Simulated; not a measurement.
Given:

SrLa2S4:
```cif
data_La4S8Sr2
_chemical_formula_sum 'Sr2 La4 S8'
_space_group_name_H-M_alt 'P 1'
_space_group_IT_number 1
_cell_length_a 7.44467
_cell_length_b 7.44467
_cell_length_c 7.44467
_cell_angle_alpha 109.381
_cell_angle_beta 109.381
_cell_angle_gamma 109.653
loop_
_space_group_symop_operation_xyz
  'x, y, z'
loop_
_atom_site_label
_atom_site_type_symbol
_atom_site_fract_x
_atom_site_fract_y
_atom_site_fract_z
_atom_site_occupancy
Sr1 Sr 0.50000 0.50000 0.00000 1
Sr2 Sr 0.25000 0.75000 0.50000 1
La1 La 0.00445 0.62500 0.87945 1
La2 La 0.37500 0.25445 0.37945 1
La3 La 0.74555 0.12500 0.12055 1
La4 La 0.87500 0.99555 0.62055 1
S1 S 0.11934 0.36846 0.09448 1
S2 S 0.63154 0.72602 0.75088 1
S3 S 0.27398 0.02486 0.90552 1
S4 S 0.97514 0.88066 0.24912 1
S5 S 0.63066 0.22514 0.74912 1
S6 S 0.11846 0.36934 0.59448 1
S7 S 0.47602 0.88154 0.25088 1
S8 S 0.77486 0.52398 0.40552 1
```

This is the LDA-relaxed structure.

Task: All from the unnamed program at the LDA level (PAW), unless another level is named. Estimate the Born charges (a third of the trace).

Result: Sr +2.51, La +4.05, S -2.65 e.

Task: What about the static dielectric constant ε0 (ions relaxed, cell fixed)?

Result: 18.4 (xx = yy), 17.4 (zz).

Task: What about the electronic dielectric constant ε∞ (DFPT)?

Result: 7.86 (xx = yy), 7.77 (zz).

Space group I-42d. The first step of the workflow began from a Materials Project structure, measured or hypothetical; the Crystallography Open Database copy checked does not list it. Its standing as an ambient phase is unchecked. Symmetry was held in the LDA relaxation; of distortions, only those at the zone centre were tested. Scalar-relativistic: spin–orbit coupling is off unless named, which matters more the heavier the elements.

Potentials: the later of the program's two PAW sets.
